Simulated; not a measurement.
An unnamed-code run. Input:

Unnamed-code input:
```yaml
crystal:
  lattice:
    - [2.82234, 0.0, 0.0]
    - [0.0, 2.82234, 0.0]
    - [0.0, 0.0, 3.91157]
  atoms:
    - { symbol: Ta, position: [0.0, 0.0, 0.0] }
    - { symbol: Al, position: [0.5, 0.5, 0.5] }
kpoints:
  mp_grid: { grid: [12, 12, 9] }
hamiltonian:
  xc: r2scan
  pseudopotentials: { paw: { folder: ./paw }, kind: paw }
scf:
  occupations: { method: gaussian, width: 0.1 }
relax:
  f_tol: 0.02
  max_steps: 150
  cell: {}
output: { eigenvalues: true }
```

Output (shortened):

```
Relaxation: its limit of steps is 150 (relax.max_steps)
Pseudopotentials: kind: paw
Pseudopotential: Ta, paw, valence charge 13
Pseudopotential: Al, paw, valence charge 3
Functional definition: r2SCAN
Crystal: 2 atoms, lattice volume = 31.158 Å³
Basis set: ecut = 500 eV, 783 PW (Γ), exchange–correlation on 96×96×120 points (64 copies of the dense FFT grid, shifted against one another)
Bands: 12, of which v1, the nominal top of the filled ones, is band 8 counted from 1 (7 counted from 0)
Symmetry: 16 space group operations
Space group: P4/mmm (ITA 123), of the structure as read, at distance tolerance 3.1e-5 Å
k-points: 140 of 1296
PAW frozen core: Ta, regenerated for the run's functional
PAW frozen core: Al, regenerated for the run's functional
Initial density: superposition of atomic densities (chi_scale 0.1, normalization cell, long waves kept (reshape's long-wave potential 0.00 eV rms))
Initial wavefunctions: pseudopotential atomic-orbital guess
Eigensolver: davidson
Functional: x = r2scan, c = r2scan; τ floored in thin density (d = 2e-4 eV/Å³)
all-band conjugate gradients solve this SCF's bands
SCF 1 converged in 7 iterations: F = -10486.042976 eV  dr2 = 4.74e-9
relax step   1: F+E_penalty+E_count = -10486.04297619 eV  Δ(F+E_penalty+E_count) = +0.000e0 eV  max|allowed force component| = 0.0 eV/Å  Δτ_max = 0.0000 Å  P = +10.977 GPa  Ω = 31.158 Å³  (7 SCF iters, dr2 threshold 1.00e-7 eV, accepted)
density extrapolation: transplant  |δρ|_rms = 4.009e-2 e/Å³  SAD shift = 6.695e-2 e/Å³
Crystal: 2 atoms, lattice volume = 34.118 Å³
Basis set: ecut = 500 eV, 855 PW (Γ), exchange–correlation on 96×96×120 points (64 copies of the dense FFT grid, shifted against one another)
Initial density: handed on by an earlier stage of this run
Initial wavefunctions: those handed on with the density
SCF 2 converged in 8 iterations: F = -10486.106627 eV  dr2 = 1.32e-8
relax step   2: F+E_penalty+E_count = -10486.10662662 eV  Δ(F+E_penalty+E_count) = -6.365e-2 eV  max|allowed force component| = 0.0 eV/Å  Δτ_max = 0.0000 Å  P = -4.943 GPa  Ω = 34.118 Å³  energy of the carried Pulay correction = -3.888e-4 eV  (8 SCF iters, …
density extrapolation: transplant  |δρ|_rms = 3.892e-2 e/Å³  SAD shift = 2.311e-2 e/Å³
Crystal: 2 atoms, lattice volume = 33.227 Å³
Basis set: ecut = 500 eV, 831 PW (Γ), exchange–correlation on 96×96×120 points (64 copies of the dense FFT grid, shifted against one another)
SCF 3 converged in 7 iterations: F = -10486.133172 eV  dr2 = 1.49e-8
relax step   3: F+E_penalty+E_count = -10486.13317200 eV  Δ(F+E_penalty+E_count) = -2.655e-2 eV  max|allowed force component| = 0.0 eV/Å  Δτ_max = 0.0000 Å  P = -0.615 GPa  Ω = 33.227 Å³  energy of the carried Pulay correction = -2.894e-4 eV  (7 SCF iters, …
density extrapolation: transplant  |δρ|_rms = 3.916e-2 e/Å³  SAD shift = 1.419e-2 e/Å³
Crystal: 2 atoms, lattice volume = 33.015 Å³
Basis set: ecut = 500 eV, 839 PW (Γ), exchange–correlation on 96×96×120 points (64 copies of the dense FFT grid, shifted against one another)
SCF 4 converged in 6 iterations: F = -10486.136164 eV  dr2 = 7.86e-8
relax step   4: F+E_penalty+E_count = -10486.13616392 eV  Δ(F+E_penalty+E_count) = -2.992e-3 eV  max|allowed force component| = 0.0 eV/Å  Δτ_max = 0.0000 Å  P = +0.661 GPa  Ω = 33.015 Å³  energy of the carried Pulay correction = -2.733e-4 eV  (6 SCF iters, …
density extrapolation: transplant  |δρ|_rms = 3.922e-2 e/Å³  SAD shift = 4.262e-3 e/Å³
Crystal: 2 atoms, lattice volume = 33.125 Å³
SCF 5 converged in 5 iterations: F = -10486.136682 eV  dr2 = 9.75e-8
relax step   5: F+E_penalty+E_count = -10486.13668164 eV  Δ(F+E_penalty+E_count) = -5.177e-4 eV  max|allowed force component| = 0.0 eV/Å  Δτ_max = 0.0000 Å  P = +0.038 GPa  Ω = 33.125 Å³  energy of the carried Pulay correction = -2.844e-4 eV  (5 SCF iters, …
density extrapolation: transplant  |δρ|_rms = 3.918e-2 e/Å³  SAD shift = 6.322e-4 e/Å³
Crystal: 2 atoms, lattice volume = 33.134 Å³
SCF 6 converged in 5 iterations: F = -10486.136693 eV  dr2 = 4.46e-9
relax step   6: F+E_penalty+E_count = -10486.13669294 eV  Δ(F+E_penalty+E_count) = -1.130e-5 eV  max|allowed force component| = 0.0 eV/Å  Δτ_max = 0.0000 Å  P = +0.004 GPa  Ω = 33.134 Å³  energy of the carried Pulay correction = -2.860e-4 eV  (5 SCF iters, …
Crystal: 2 atoms, lattice volume = 33.134 Å³
Basis set: ecut = 500 eV, 839 PW (Γ), exchange–correlation on 96×96×128 points (64 copies of the dense FFT grid, shifted against one another)
Initial wavefunctions: pseudopotential atomic-orbital guess (no wavefunctions were taken with the density)
SCF 7 converged in 6 iterations: F = -10486.137003 eV  dr2 = 6.07e-12
relax step   7: F+E_penalty+E_count = -10486.13700284 eV  Δ(F+E_penalty+E_count) = -3.099e-4 eV  max|allowed force component| = 0.0 eV/Å  Δτ_max = 0.0000 Å  P = +0.007 GPa  Ω = 33.134 Å³  stress off target by 9.53e-3 GPa  SCF on the basis re-selected at this …
SCF converged after 6 iterations
Free energy (F): -10486.137003 eV
Harris-Foulkes:  -10486.137003 eV  (|F-HF|=5.46e-12)
Internal energy: -10486.132154 eV  (E = F + TS)
E sigma→0 (E₀):  -10486.134578 eV
Entropy (-TS):   -0.004849 eV (-2.424 meV/atom)
Fermi energy:    14.305408 eV
--- Per-component energies (eV) ---
  E_band       = -152.531426
  E_kinetic    = 418.705694
  E_local      = -851.991063  (includes V_loc(G=0)·N_el)
  E_nonlocal   = -0.923700
  E_hartree    = 333.669897
  E_xc         = -341.192491
  E_vxc        = -292.179336  (∫ρ·V_xc dr)
  E_paw        = -8807.838948  (= ΣΔE_a)
  E_vpaw       = -107.729979  (= ΣTr[D̂ρ^β])
  E_aug_tail   = 0.000059  (compensation charges beyond the density's cutoff)
  E_vtau       = 14.247161  (kinetic-family band-sum trace: ∫τ·v_τ [+ j·A + Jᵃ·Aᵃ] dr)
  E_ewald      = -1235.744956
  E_core_change = -0.816646  (= ΣΔE_core)
  E_smearing   = -0.004849  (= −TS)
  E_closure    = 0.000000  (closes the sum)
  Σ components = -10486.137003   (vs F -10486.137003, Δ=0.00e0)
--- Forces (eV/Å), atoms counted from 1 ---
  atom   1  Ta     0.00000000     0.00000000     0.00000000
  atom   2  Al     0.00000000     0.00000000     0.00000000
  max |Σ_I F_I| component: 0.0 eV/Å
--- Stress (GPa, compression-positive) ---
        0.006130       0.000000       0.000000
        0.000000       0.006130       0.000000
        0.000000       0.000000       0.009526
  P = ⅓ Tr σ = 0.0073 GPa (0.073 kbar)
  The stress holds the Pulay correction. Without it, at fixed plane waves, as pw.x and ABINIT print it: P = -0.0147 GPa
  The stress includes an estimate of the error left by incomplete SCF convergence (largest component -0.0001 GPa).
--- Band table (eV; the first three rows and the last of 140) ---
  k-point 0: bands = ["-55.3321", "-21.3672", "-20.6682", "-20.6682", "3.5636", "10.2682", "11.4326", "13.1674", "17.3096", "17.3096", "19.9862", "21.9469"]
  k-point 1: bands = ["-55.3321", "-21.3702", "-20.6681", "-20.6681", "3.7079", "9.9345", "11.4521", "13.2706", "17.2073", "17.2073", "19.9901", "22.1603"]
  k-point 2: bands = ["-55.3320", "-21.3778", "-20.6679", "-20.6679", "4.1309", "9.0958", "11.5023", "13.5036", "16.9747", "16.9747", "20.0002", "22.5418"]
  k-point 139: bands = ["-55.1960", "-21.5326", "-21.5326", "-21.1485", "9.6559", "10.6273", "10.6273", "15.6150", "15.9023", "17.5490", "18.4498", "18.4498"]
  band table: 12 of 12 bands, residual norms ≤ 1.0e-3 eV
--- Relaxed structure (6 steps of the walk, 6 accepted, 1 SCFs on fresh bases) ---
  F+E_penalty+E_count = -10486.13700284 eV   max|allowed force component| = 0.0 eV/Å   (the final SCF, on the basis selected at the relaxed cell)
to start a new deck from the relaxed geometry:
  cell:  # Å, volume = 33.1341 Å³
    - [2.814893178720637, 0.0, 0.0]
    - [0.0, 2.814893178720637, 0.0]
    - [0.0, 0.0, 4.181687169704934]
  atoms:
    - { symbol: Ta, position: [0.0, 0.0, 0.0] }
    - { symbol: Al, position: [0.49999999999999994, 0.49999999999999994, 0.5] }
```

Cost: around 60 core-seconds (rough) on shared cores.

The start of the workflow was typed in or built on a structure type; neither database checked (COD, Materials Project) lists it. Whether it is the stable phase at ambient conditions was not checked. Symmetry was held in the r²SCAN relaxation; its stability against distortions is not shown here. No spin polarisation was allowed. Spin–orbit coupling is left out wherever it is not named.

Potentials: the earlier of the program's two PAW sets. The files were generated under PBE; for other functionals the program regenerates the frozen cores, and for LDA and PBEsol the local potential too.

The unnamed code is a plane-wave DFT program.
